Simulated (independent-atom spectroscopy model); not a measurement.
Calculated for a thin film: kinematic factor at the mean atomic weight, Rutherford cross section in the laboratory frame with L'Ecuyer screening, area = atoms × cross section. Energy loss, isotope splitting and nuclear resonances are left out, resolution is ideal, and atoms about as light as the ion give no peak. Conditions: 3 MeV ⁷Li ions, scattering angle 170°.

Question: Every element of the compound shows at least one peak. Which elements are present, and in what ratio?

```
energy (keV)  relative intensity
         463                12.6
        1486                18.8
        1932                40.9
        2042               100.0
```

In this model the signal per atom, relative to the largest, is 0.0420 for the peak at 463, 0.375 for the peak at 1486, 0.817 for the peak at 1932, 1.00 for the peak at 2042.

Answer: CaCuGe₂O₆. Assignments: 463 O, 1486 Ca, 1932 Cu, 2042 Ge. Intensity over signal per atom gives O 12.6/0.0420 ≈ 300, Ca 18.8/0.375 ≈ 50, Cu 40.9/0.817 ≈ 50, Ge 100.0/1.00 ≈ 100, in the ratio 6 : 1 : 1 : 2.
